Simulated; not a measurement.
MoIr in space group Pmma (No. 51; Ir on 2f, Mo on 2e) at seven volumes, DFT-PBE with PAW potentials, shape and atoms relaxed at each. One row is withheld.

| V (Å³/atom) | P (GPa) |
|---|---|
| 13.617 | 36.28 |
| 14.066 | 22.09 |
| 14.515 | 10.11 |
| 14.964 | 0.00 |
| 15.413 | -8.52 |
| 15.862 | ? |
| 16.311 | -21.67 |

**Question.** Fit the shown pressures and predict the withheld one.

**Answer.** P = (3/2)B₀(x^(7/2) − x^(5/2))[1 + (3/4)(B′ − 4)(x − 1)] with x = (V₀/V)^(2/3). Least squares on the six rows gives V₀ = 14.964 Å³/atom, B₀ = 308 GPa, B′ = 4.70. At V = 15.862, x = 0.9619 and P = -15.66 GPa. The run itself gave -15.68 GPa.

The workflow started from an entry of the Crystallography Open Database (COD). Its standing as an ambient phase is unchecked. Symmetry was held in the PBE relaxation; whether a distortion lowers the energy is not shown. No spin polarisation was allowed. Spin–orbit coupling is left out wherever it is not named.

Potentials: the later of the program's two PAW sets.
